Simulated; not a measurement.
Starting cell, MoP (WC type, space group P-6m2):

```xyz
2
Lattice="3.2350 0.0000 0.0000 -1.6175 2.8016 0.0000 0.0000 0.0000 3.1816" Properties=species:S:1:pos:R:3 pbc="T T T"
Mo     0.0000     0.0000     0.0000
P      1.6175     0.9339     1.5908
```

Scan: atom 1 (Mo, nearest neighbour P at 2.453 Å; its periodic images, 3.2 Å or more away, move with it) is displaced along Cartesian [110], direction (0.707, 0.707, 0.000) in Cartesian axes, by s. The other atoms stay.

Method: r2SCAN (plane waves to 500 eV, PAW, scalar-relativistic). k mesh 13×13×12 (Γ-centred), Fermi-Dirac smearing 0.05 eV. E stands for the smeared free energy. With partly filled bands, energies and forces of such displacements shift with the k mesh and the smearing. MoP is run without spin polarisation. MoP was relaxed with its symmetry unable to fall. ΔE is measured from the undisplaced structure.

Successive frames, forces in eV/Å:

```
frame         ΔE (meV/cell)                 F on Mo1                  F on P2
------------  -------------  -----------------------  -----------------------
s = 0.098 Å              71  (-1.081, -0.994, 0.000)    (1.081, 0.994, 0.000)
s = 0.000 Å               0    (0.000, 0.000, 0.000)    (0.000, 0.000, 0.000)
s = -0.098 Å             66    (0.906, 0.993, 0.000)  (-0.906, -0.993, 0.000)
```

Q: What are the energy and the forces in the next frame, s = -0.196 Å?

A: ΔE (meV/cell) = 258.

```json
[
 {"atom": "Mo1", "Fx": "1.619", "Fy": "1.980", "Fz": "0.000"},
 {"atom": "P2", "Fx": "-1.619", "Fy": "-1.980", "Fz": "0.000"}
]
```

(A displaced cell: forces are minus the slopes of the energy, force constants its curvatures, and phonons follow from these.)
